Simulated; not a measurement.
## PaS in the WC-type structure

Level of theory: DFT, PBE, scalar-relativistic, collinear spin; plane waves to 420 eV with PAW datasets, 12×12×10 k-mesh, Gaussian smearing of 0.05 eV; PAW files: the program's generated set soft_2.

```yaml
crystal:
  lattice:
    - [3.60043, 0.00000, 0.00000]
    - [-1.80021, 3.11806, 0.00000]
    - [0.00000, 0.00000, 3.83123]
  atoms:
    - { symbol: Pa, position: [0.00000, 0.00000, 0.00000] }
    - { symbol: S, position: [0.66667, 0.33333, 0.50000] }
```

This is a trial structure: such lanthanide and actinide compounds mostly take the rock-salt structure.

Magnetic state: non-magnetic, site spin moments none.

The geometry was relaxed with PBE and stays fixed; the gap of the first row includes a band path, the others are on their meshes. A negative pressure means that the level wants a smaller cell.

```csv
level,k-mesh,gap (eV),P (GPa),f electrons (Löwdin)
PBE,12×12×10,metal,0.0,1.76
```

(1) What do the gap and the pressure become under PBEsol (12×12×10)?

(2) And under LDA (12×12×10): gap, pressure?

Answers:

(1) Gap zero (metallic), pressure -4.9 GPa.

(2) Gap zero (metallic), pressure -6.8 GPa.

**Reading the ladder.**

To first order a pressure P at this geometry moves the equilibrium volume by ΔV/V ≈ P/B0, with B0 = 102 GPa from PBE's equation of state: PBEsol −4.91/102.2 = −4.8 %, about 20.5 Å³/atom; LDA −6.84/102.2 = −6.7 %, about 20.1 Å³/atom (from 21.51). These are estimates, not relaxations, and those over 6 % overshoot where the cell shrinks, since it stiffens.

The pressures rise from LDA over PBEsol to PBE. The gradient terms favour an uneven density and so weaken the binding; PBEsol's are smaller than PBE's, and LDA has none.

No row holds spin–orbit coupling, which matters for elements this heavy.

The run wasn't fully tested for a lower electronic state.

Pressures are a third of the stress tensor's trace.

Run times: 10 of the runs behind this (inputs of 2 atoms) took 27 to 55 s of wall time each (median 48 s), on 2 threads of Arm Neoverse V1. For example: LDA single point, 27 s; PBEsol single point, 31 s; PBE fixed-volume relaxation (7 runs), 39 to 55 s each. Launch command: `dft run input.yaml --threads 2 --pin off --max-ram 3072MiB --backend cpu --events-out ev --progress --plain --runs-dir out`. Each time covers all that its run computed. The hosts were shared, and the program was a development build.
